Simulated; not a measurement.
Here is the system:

Ru$_{3}$W:
Space group Pm-3m (No. 221); a = 3.8173 Å, b = 3.8173 Å, c = 3.8173 Å, α = 90.00°, β = 90.00°, γ = 90.00°

```
atom  site  symmetry       x       y       z
----  ----  --------  ------  ------  ------
Ru      3c    4/mm.m  0.0000  0.5000  0.5000
W       1a      m-3m  0.0000  0.0000  0.0000
```

This is the PBEsol-relaxed structure.

Question: All from PBEsol (plane waves, PAW), unless another level is named. Predict the Hill bulk and shear moduli.

Answer: 340 and 185 GPa.

Question: And the elastic constants (relaxed ions, GPa)?

Answer: C11 = 501, C12 = 260, C44 = 246.

Question: Next, the highest zone-centre frequency?

Answer: 192 cm⁻¹.

The cell is a constructed one: a structure type filled with these elements; neither database checked (COD, Materials Project) lists it. Whether it is the stable phase at ambient conditions was not checked. Symmetry was held in the PBEsol relaxation; its stability against distortions is not shown here. The run is not spin-polarised. As this level gives no gap, shear constants depend on the k-mesh and smearing (Fermi–Dirac, 0.1 eV here). As this level gives no gap, phonon frequencies hold no LO–TO term and depend on the k-mesh and smearing (Fermi–Dirac, 0.1 eV here). Spin–orbit coupling is left out wherever it is not named.

Potentials: the earlier of the program's two PAW sets. The files were generated under PBE; for other functionals the program regenerates the frozen cores, and for LDA and PBEsol the local potential too.
